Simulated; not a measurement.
Input:

Cs₂HgSe₂:
```cif
data_Cs4Hg2Se4
_chemical_formula_sum 'Hg2 Cs4 Se4'
_space_group_name_H-M_alt 'Pbam'
_space_group_IT_number 55
_space_group_name_Hall '-P 2 2ab'
_cell_length_a 8.31874
_cell_length_b 10.46891
_cell_length_c 4.79992
_cell_angle_alpha 90.000
_cell_angle_beta 90.000
_cell_angle_gamma 90.000
loop_
_atom_site_label
_atom_site_type_symbol
_atom_site_symmetry_multiplicity
_atom_site_Wyckoff_symbol
_atom_site_fract_x
_atom_site_fract_y
_atom_site_fract_z
_atom_site_occupancy
Hg1 Hg 2 a 0.00000 0.00000 0.00000 1
Cs1 Cs 4 h 0.10716 0.33302 0.50000 1
Se1 Se 4 g 0.26794 0.09361 0.00000 1
```

This is the r²SCAN-relaxed structure.

All from r²SCAN (plane waves, PAW), unless another level is named. Predict the Bader charges.

Hg +0.18, Cs +0.80, Se -0.89 e.

The workflow started from an entry of the Crystallography Open Database (COD, 100 K). Whether it is the stable phase at ambient conditions was not checked. The r²SCAN relaxation kept the symmetry of its start; whether a distortion lowers the energy is not shown. Spin–orbit coupling is left out wherever it is not named.

Potentials: the later of the program's two PAW sets.
